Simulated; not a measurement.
## MoS2 at a changed volume: ⁹⁷Mo NMR of the central transition

Cell: an entry of the Crystallography Open Database (COD), relaxed with PBE at fixed cell and then changed (volume scaled by 1.04, ions relaxed).

Space group P6_3/mmc (No. 194); a = 3.1813, c = 12.6949 Å, γ = 120.00°.

| site | Wyckoff | site symmetry | x | y | z |
| --- | --- | --- | --- | --- | --- |
| Mo | 2c | -6m2 | 0.3333 | 0.6667 | 0.2500 |
| S | 4f | 3m. | 0.3333 | 0.6667 | 0.6271 |

One atom of each set is listed.

All values are calculated (DFT, PBE, plane waves and PAW, scalar-relativistic, collinear spin, 420 eV cutoff, Γ-centred 16×16×4 k-points, Fermi–Dirac smearing 0.02 eV), not measured. Start moments as typed (μB): 2 on each Mo, none on the rest.

⁹⁷Mo has I = 5/2 and Q = 255.0 mb (Pyykkö 2018); at 23.5 T its Larmor frequency is ν₀ = 66.9 MHz (from the bare nuclear moment; shielding lowers the observed one by a per cent or two). Only the quadrupole interaction is simulated: positions count from each site's isotropic chemical shift, and shift anisotropy, dipolar and J coupling are left out.

Simulated pattern of one Mo site (static powder, Gaussian broadening 40 kHz):

| offset (kHz) | height |
| --- | --- |
| -732.6 | 0 |
| -694.7 | 23 |
| -656.9 | 100 |
| -619.1 | 71 |
| -581.2 | 51 |
| -543.4 | 42 |
| -505.6 | 38 |
| -467.7 | 34 |
| -429.9 | 32 |
| -392.1 | 30 |
| -354.2 | 29 |
| -316.4 | 28 |
| -278.6 | 27 |
| -240.7 | 27 |
| -202.9 | 26 |
| -165.0 | 26 |
| -127.2 | 25 |
| -89.4 | 25 |
| -51.5 | 25 |
| -13.7 | 24 |
| 24.1 | 20 |
| 62.0 | 20 |
| 99.8 | 22 |
| 137.6 | 23 |
| 175.5 | 24 |
| 213.3 | 26 |
| 251.1 | 30 |
| 289.0 | 36 |
| 326.8 | 50 |
| 364.7 | 71 |
| 402.5 | 16 |
| 440.3 | 0 |

Problem. Which |C_Q| and η does the pattern imply?

Solution. The pattern spans 1044 kHz before broadening and its centre of gravity is at -200 kHz, which fixes P_Q; the places of the horns and steps fix η. That gives P_Q = 47.3 MHz, |C_Q| = 47.3 MHz and η = 0.00. The sign of C_Q can't be read from the pattern.

An axis of threefold or higher order runs through Mo, so V_zz lies along it and η is zero.

Without spin–orbit coupling (the program notes it for Mo) the gradients can shift by some per cent, and by up to a factor of two, as the program warns. The start moments die out, and the run ends without spin.

The run behind this (6 atoms in its input) took 35 s on one thread of AMD EPYC 9R45 (Zen 5), with a peak memory of 0.89 GiB. Launch command: `dft run input.yaml --threads 1 --pin off --max-ram 3072MiB --backend cpu --events-out ev --progress --plain --runs-dir out`. The host was shared, so the time is rough. The program was a development build.
